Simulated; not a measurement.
**Bi₂Se₃: stiffness from a series of strains**

```yaml
crystal:
  lattice:
    - [2.07150, 1.19598, 9.54533]
    - [-2.07150, 1.19598, 9.54533]
    - [0.00000, -2.39196, 9.54533]
  atoms:
    - { symbol: Bi, position: [0.40080, 0.40080, 0.40080] }
    - { symbol: Bi, position: [0.59920, 0.59920, 0.59920] }
    - { symbol: Se, position: [0.00000, 0.00000, 0.00000] }
    - { symbol: Se, position: [0.21170, 0.21170, 0.21170] }
    - { symbol: Se, position: [0.78830, 0.78830, 0.78830] }
```

Atom numbers follow the list: Bi1, Bi2, Se3, Se4, Se5.

Conventional cell: a = 4.143 Å, b = 4.143 Å, c = 28.636 Å, α = 90.00°, β = 90.00°, γ = 120.00°. Bi (atom 1) is surrounded by 6 Se at 2.85 to 3.07 Å. Around Se (atom 3) lie 6 Bi at 3.07 Å. Around Se (atom 4) lie 3 Bi at 2.85 Å.

The cell is COD entry 9011965, as deposited and not checked against the literature; nothing was relaxed.

No spin–orbit coupling, which matters for the heavy atoms here.

Theory: DFT, PBEsol, all-electron LAPW, scalar-relativistic.

The runs use a Γ-centred 6×6×6 k mesh, Fermi–Dirac smearing of 0.03 eV, basis error target 0.5 meV/atom, no spin polarisation.

The strain is applied along the Cartesian axes of the cell as listed (the other components stay zero). Fractional coordinates are held (clamped ions).

σ is the change of stress from the unstrained cell, whose pressure is -0.33 GPa (positive in compression); in σ tension is positive, so slopes are stress–strain coefficients at that pressure.

Only quantities that a quadratic follows smoothly over the whole series are listed; rougher ones are left out.

```
εxx = εyy  σzz (GPa)  σxx (GPa)
  -0.0300      -3.48      -4.81
  -0.0200      -2.19      -3.06
  -0.0100      -1.03      -1.46
   0.0000       0.00       0.00
   0.0100       0.92       1.33
   0.0300       2.46       3.66
```

Task: Fit the series and read off the stiffness at zero strain.

Result: Least-squares fits y = p0 + p1 x + p2 x² to the rows give σzz (GPa): p1 = 98.8, p2 = -570; σxx (GPa): p1 = 141, p2 = -640. So C13 + C23 = 99 GPa and C11 + C12 = 141 GPa, for these axes.

Task: One run, at εxx = εyy = 0.0200, is withheld. Predict its row.

Result: The fits give 1.75, 2.56; the run gave 1.74, 2.55.

Run times: 7 timed runs behind this (inputs of 5 atoms) took 69 s to 2.3 min of wall time each (median 80 s), on 2 threads of Arm Neoverse V1 or Arm Neoverse V2. Launch command: `dft run input.yaml --threads 2 --pin off --max-ram 8192MiB --backend cpu --events-out ev --progress --plain --runs-dir out`. The hosts were shared, so the times are rough. The program was a development build.
